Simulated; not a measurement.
A short materials screen. The current through a thin insulator falls as exp(−2kd), with k the slowest decay constant of states in the gap.

The yardstick is sapphire. The Fermi level is put at mid-gap. Of the planes computed for each crystal, the one with the slowest decay is listed. Wanted: the thickness for 6 decades of attenuation, and how many decades a 1.5 nm film gains over the reference.

Computed with a plane-wave PAW program, with an older set of its potentials. plane, in the cell as filed, gap, decay constant k, slowest state: r²SCAN, complex band structure, on cells taken as filed or relaxed beforehand.

Not checked to be the ambient phase: In2O3 (corundum). No claim is made that these are known or stable phases: SiO2 (R-3, hR18); Nb2O5 (C2/m, mS14). Of the phases: tetragonal HfO2 is a high-temperature form. Cells under pressure at the level used (negative: too large): sapphire −7 GPa, HfO2 4 GPa, Nb2O5 (C2/m, mS14) −6 GPa. Spin–orbit coupling is left out unless named; no shift is given for α-Ga2O3, KTaO3, HfO2, In2O3 (corundum), SnO2, Nb2O5 (C2/m, mS14).

Working rules: decades per nm = 2k × 10 Å/ln 10 = 8.686 k; thickness = 6/(decades per nm); extra decades of a 1.5 nm film = 1.5 × (row − reference).

```csv
crystal,"plane, in the cell as filed",gap on the mesh (eV),k at mid-gap (1/Å),planes computed,slowest state,decades per nm,thickness (nm),decades beyond the reference
α-Ga2O3,(100),3.50,0.252,1,at Γ,2.189,2.74,−1.8
Si3N4 (P31c),(101),5.33,0.398,1,at Γ,3.457,1.74,0.1
"SiO2 (R-3, hR18)",(110),6.45,0.570,2,at Γ,4.951,1.21,2.3
"sapphire (α-Al2O3), reference",(100),6.76,0.394,1,at Γ,3.422,1.75,0.0
KTaO3 (cubic perovskite),(111),2.63,0.287,1,at Γ,2.493,2.41,−1.4
HfO2 (P4₂/nmc),(001),5.31,0.378,1,at Γ,1.806,3.32,−2.4
In2O3 (corundum),(100),1.76,0.169,1,at Γ,1.468,4.09,−2.9
TiO2 (rutile),(110),2.20,0.242,2,at Γ,2.102,2.85,−2.0
SnO2 (rutile),(100),1.73,0.190,2,at Γ,1.650,3.64,−2.7
"Nb2O5 (C2/m, mS14)",(100),2.60,0.327,1,off Γ,2.840,2.11,−0.9
```

Problem. Check the column «decades per nm» against the rules: one row is wrong, and what depends on it inherits the slip. Find and correct it.

Solution. The row of HfO2 shows 1.806. From its own inputs, decades per nm: 8.686 × 0.378 = 3.283. Carried on: thickness: 6/3.283 = 1.83 nm; decades beyond the reference: 1.5 × (3.283 − 3.422) = −0.2. The other rows agree with the rules.

With the correction: In order of decades per nm, highest first: SiO2 (R-3, hR18) (4.951 ± 0.30), Si3N4 (3.457 ± 0.21) ≈ sapphire (3.422 ± 0.21) ≈ HfO2 (3.283 ± 0.20), Nb2O5 (C2/m, mS14) (2.840 ± 0.17), KTaO3 (2.493 ± 0.15), α-Ga2O3 (2.189 ± 0.13) ≈ TiO2 (2.102 ± 0.13), SnO2 (1.650 ± 0.099), In2O3 (corundum) (1.468 ± 0.088). The ± follows from allowances picked for this note (decay constant k 6 %), carried to first order and added in quadrature; ≈ joins neighbours closer than their two ± added in quadrature. On this figure 1 of 9 candidates do clearly better than the reference.

The gaps are the functional's own, as a rule smaller than measured ones, and k shrinks with them; planes not computed could decay more slowly; interface matching and symmetry filtering by the electrodes are not included. Where several phases of a formula are at hand, those over 0.1 eV/atom above the lowest were not drawn (by r²SCAN where it compared them, else by the largest value; a layered or molecular lowest phase counts only with a dispersion term); other phases could lie lower still. Crystals of Pb, Bi, Tl or Hg, those whose gap spin–orbit coupling moves by over 0.3 eV, and those of Te, I or Sb with no such test at hand were not drawn. Rows were sampled with a lean to familiar crystals, related or not, whatever their agreement with measurement; tables with many equal figures were not kept. Limits of the draw: gap over 1 eV, no layered crystals, primitive or conventional cells alone; no unfamiliar magnets, and cubic perovskites only if shown or known to be stable. As a rule kept out of such tables: 4f compounds, open-shell compounds run without a Hubbard term, cells found unstable in the tests at hand, cells close to a higher symmetry, and runs set to a pressure or over 12 % in volume from the crystal's fullest run.
